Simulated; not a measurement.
InP (wurtzite, space group No. 186) at seven volumes, plane-wave PAW HSE06, shape and atoms relaxed at each. One row is withheld.

```tsv
V (Å³/atom)	P (GPa)	gap on the k-mesh (eV)
23.378	8.04	2.01
24.149	4.91	1.82
24.920	?	?
25.691	-0.01	1.44
26.461	-1.92	1.26
27.232	-3.54	1.08
28.003	-4.91	0.90
```

Question: Fit the shown pressures and predict the withheld one.

Answer: Third-order Birch–Murnaghan: P = (3/2)B₀(x^(7/2) − x^(5/2))[1 + (3/4)(B′ − 4)(x − 1)] with x = (V₀/V)^(2/3). Least squares on the six rows gives V₀ = 25.688 Å³/atom, B₀ = 69.07 GPa, B′ = 4.49. At V = 24.920, x = 1.0204 and P = 2.24 GPa. The run itself gave 2.25 GPa.

Question: Do the same for the gap.

Answer: A parabola in y = ln(V/V₀) gives E_g = 1.44 + (-6.2)y + (-1)y² eV; at y = -0.0304 that is 1.63 eV. The run gave 1.64 eV.

Space group P6_3mc (wurtzite). A made-up cell: these elements were put on the sites of a structure type; the Crystallography Open Database copy checked does not list it. It is not the phase usual at ambient conditions (space group No. 216). The HSE06 relaxation kept the symmetry of its start; its stability against distortions is not shown here. Scalar-relativistic: spin–orbit coupling is off unless named, which matters more the heavier the elements.

Potentials: the later of the program's two PAW sets.
